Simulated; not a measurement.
One crystal and one scan (scan of one atom of the cell) at two levels, PBE-D3(BJ) (plane waves to 420 eV, PAW, scalar-relativistic) and r2SCAN+rVV10 (plane waves to 500 eV, PAW, scalar-relativistic), each from its own relaxed cell and on its own mesh. The cell shown is that of PBE-D3(BJ).

Starting cell, MoS₂ (3R-MoS2 type, space group R3m):

```
CELL_PARAMETERS angstrom
      1.57661     0.91026     5.99789
     -1.57661     0.91026     5.99789
      0.00000    -1.82051     5.99789
ATOMIC_POSITIONS crystal
  Mo 0.00002 0.00002 0.00002
  S  0.75353 0.75353 0.75353
  S  0.57975 0.57975 0.57975
```

In this cell atom 1 (Mo, nearest neighbour S at 2.399 Å; its periodic images, the nearest 3.15 Å away in the same layer, move with it) is moved by s along Cartesian z, unit vector (0.000, 0.000, 1.000); all other atoms and the cell stay fixed.

Energies are smeared free energies. MoS2 is run without spin polarisation. MoS2 was relaxed with its symmetry unable to fall. The PAW data are the program's earlier set. This is one of several known forms of MoS2; the measured ambient cells at hand have space group No. 194. As the smearing reaches across the gap at some points, energies and forces of such displacements shift with the k mesh and the smearing. Both scans cover s from -0.720 to 0.720 Å.

ΔE (meV/cell), each from the undisplaced structure of its own level:

```csv
s (Å),PBE-D3(BJ),r2SCAN+rVV10
-0.720,5612,withheld
-0.576,3915,3914
-0.432,2448,2485
-0.288,1203,1238
-0.144,312,321
0.000,0,0
0.144,312,320
0.288,1201,1236
0.432,2433,2473
0.576,3891,3893
0.720,5567,5513
```

**Question.** Estimate the r2SCAN+rVV10 value at -0.720 from the PBE-D3(BJ) value there and the ratio of the two levels in the two nearest given rows on that side of the minimum.

**Answer.** At -0.576 and -0.432 the ratio r2SCAN+rVV10/PBE-D3(BJ) averages 1.007, which gives 1.007 × 5612 = 5651 meV/cell. The calculation gives 5552 meV/cell, -1.1 % against PBE-D3(BJ).

(A displaced cell: forces are minus the slopes of the energy, force constants its curvatures, and phonons follow from these.)
